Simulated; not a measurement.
**Si4SO7 — ¹⁷O NMR of the central transition**

Cell: a computed structure from the Materials Project (it need not be an observed phase), relaxed with PBE at fixed cell and then changed (atom 7 (O) replaced by S, ions relaxed).

```
CELL_PARAMETERS angstrom
4.93078 0.00000 0.00000
0.00000 8.17971 0.00000
-2.37805 0.00000 4.40403
ATOMIC_POSITIONS crystal
Si 0.56333 0.93237 0.30463
Si 0.73792 0.55929 0.32716
Si 0.45172 0.43038 0.69833
Si 0.23640 0.06354 0.65303
O 0.49287 0.98024 0.58028
O 0.56059 0.73488 0.26449
S 0.17589 0.63632 0.64133
O 0.73928 0.46735 0.03694
O 0.58197 0.42558 0.45485
O 0.26881 0.26162 0.66465
O 0.89598 0.01277 0.38741
O 0.29522 0.00583 0.98691
```

Atom numbers follow the list; atoms alike are taken as one site, whose name carries the number of the first.

All values are calculated (DFT, PBE, plane waves and PAW (field gradients read without the response of the frozen cores, which leaves them typically 4 to 6 % off), scalar-relativistic, 420 eV cutoff, Γ-centred 5×3×5 k-points, Fermi–Dirac smearing 0.02 eV), not measured.

¹⁷O has I = 5/2 and Q = -25.58 mb (Pyykkö 2018); at 18.8 T its Larmor frequency is ν₀ = 108.6 MHz. Only the quadrupole interaction is simulated: positions count from each site's isotropic chemical shift, and J coupling is left out, as are shift anisotropy and dipolar coupling, which fast spinning averages.

Question: Simulate the second-order pattern (fast magic-angle spinning, Gaussian broadening 0.1 kHz) of site O6 (2 Si at 1.63 Å, angle 151°).

Answer: The calculation gives C_Q = -6.56 MHz and η = 0.05, so ν_Q = 0.984 MHz and the centre of gravity lies at -21.9 ppm (-2.38 kHz).

(offset (kHz), height): (-6.156, 0), (-5.909, 3), (-5.663, 5), (-5.416, 5), (-5.169, 5), (-4.923, 5), (-4.676, 6), (-4.429, 6), (-4.183, 6), (-3.936, 8), (-3.689, 74), (-3.442, 56), (-3.196, 42), (-2.949, 38), (-2.702, 36), (-2.456, 35), (-2.209, 36), (-1.962, 37), (-1.716, 40), (-1.469, 46), (-1.222, 58), (-0.975, 100), (-0.729, 31), (-0.482, 0)

At O6 V_zz runs parallel to the line that joins its two neighbours (within 4°).

At this cell the principal stresses reach 5 GPa in size with PBE, which can matter for small gradients.

Time and hardware: the run behind this (12 atoms in its input) took 2.7 min (wall time) on one thread of Intel Xeon Platinum 8488C (Sapphire Rapids), with a peak memory of 0.61 GiB. The command was `dft run input.yaml --threads 1 --pin off --max-ram 3072MiB --backend cpu --events-out ev --progress --plain --runs-dir out`. The host was shared, so the time is rough. The program was a development build.
